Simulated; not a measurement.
# How far is this W2Cl3 from the hull?

Method: DFT PBE, scalar-relativistic, plane waves, PAW. Settings: cutoff 420 eV, Γ-centred meshes spaced at most about 0.3 Å⁻¹, and about 0.25 Å⁻¹ or finer for metals (2π included), Gaussian smearing. No spin polarisation.

Formation energies are uncorrected and refer to the elements' standard structures at the same level (Cl₂ as a molecule).

All energies are static (0 K, no zero-point motion). Weakly bound directions are ill-defined at this level, which has no dispersion term (W2Cl3 P3m1, WCl2 Cmce). Spin–orbit coupling, which can matter for W, is left out. In W2Cl3 P3m1 an odd number of electrons in the primitive cell allows no gap without spin; a larger cell or a magnetic state could open one. A magnetic state wasn't ruled out in cells without spin, among them W2Cl3 P3m1.

The competitors are the elements and 4 reference phases of this chemical system (from databases or known types: WCl2, WCl4, WCl5, WCl6), relaxed at the same level; other known phases may be missing.

The candidate was reached from: ordered vacancies on the anion sites of cadmium iodide.

```cif
data_structure
_symmetry_space_group_name_H-M 'P 1'
_symmetry_Int_Tables_number 1
_cell_length_a 3.0218
_cell_length_b 3.0218
_cell_length_c 13.6277
_cell_angle_alpha 90.000
_cell_angle_beta 90.000
_cell_angle_gamma 120.000
_cell_volume 107.77
loop_
_atom_site_label
_atom_site_type_symbol
_atom_site_fract_x
_atom_site_fract_y
_atom_site_fract_z
_atom_site_occupancy
W1 W 0.00000 0.00000 0.95648 1
W2 W 0.00000 0.00000 0.52771 1
Cl1 Cl 0.33333 0.66667 0.08340 1
Cl2 Cl 0.33333 0.66667 0.65724 1
Cl3 Cl 0.66667 0.33333 0.39516 1
```

Task: Where does it stand against these competitors?

Result: Not stable. Its formation energy is 0.213 eV/atom. The lowest competing mixture at this composition is this:

```
phase    space group             source  share of atoms  ΔE_f (eV/atom)
    W              -            element          0.1000           0.000
 WCl2  Cmce (No. 64)  Materials Project          0.9000          -0.778
```

The mixture lies at -0.700 eV/atom, and the candidate lies 0.91 eV/atom above it. The candidate matches no cell in the subsets of the Crystallography Open Database and the Materials Project at hand. The margin is far too high for a likely synthesis.
